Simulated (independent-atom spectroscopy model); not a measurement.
**EuSi₂Rh₂: microprobe k-ratios**

Material: EuSi₂Rh₂, density 7.999 g/cm³ (from a DFT-relaxed cell). Simulated microprobe data: single-scattering Monte Carlo (8000 tracks, Dirac elastic cross sections, Joy-Luo stopping), k-ratios against notional pure-element standards, absorption on the way out, no fluorescence or Coster-Kronig feeding. H to Be give no line.

Beam 20 keV at normal incidence, take-off angle 40°.

```
 line  mass share (%)  k-ratio  k / mass fraction  escaping fraction  mean depth (nm)
Eu Lα            36.7    0.325               0.89               0.89              290
Si Kα            13.6   0.0799               0.59               0.42              350
Rh Lα            49.7    0.412               0.83               0.67              340
```

Run: 0.96 s of CPU time on 1 thread of Intel(R) Xeon(R) Processor @ 2.60GHz (shared host), peak memory 0.87 GiB. The time includes the standards where they had not yet been cached.
